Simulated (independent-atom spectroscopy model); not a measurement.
Simulated: angle-resolved photoelectron peak ratio of a uniform film on a substrate, with effective attenuation lengths from TPP-2M inelastic mean free paths (nominal band gaps) corrected for elastic scattering by the single-scattering albedo, Dirac-Hartree-Slater cross sections, magic-angle geometry in the dipole approximation. Angles are from the surface normal. Film MoSe₂ (6.22 g/cm³) on Si (2.33 g/cm³), photon energy 1253.6 eV, peaks Mo 3d5/2 (film) and Si 2s (substrate).

Attenuation lengths: 1.63 nm for the film peak in the film, 1.73 nm for the substrate peak in the film and 2.33 nm in the substrate.

Q: The model is R = R∞·[1 − exp(−d/(L_f cos θ))]/exp(−d/(L_s cos θ)), with L_f and L_s the lengths of the film and substrate peaks in the film, and R∞ = 1.364 the ratio of the two bulk signals. How thick is the film?

| emission angle (°) | film/substrate ratio |
| --- | --- |
| 0 | 0.343 |
| 10 | 0.349 |
| 20 | 0.367 |
| 30 | 0.403 |
| 40 | 0.462 |
| 45 | 0.507 |
| 50 | 0.566 |
| 55 | 0.647 |

A: d = 0.37 nm. At normal emission 1 − exp(−d/L_f) = 0.203 and exp(−d/L_s) = 0.808, which gives R ≈ 0.343.
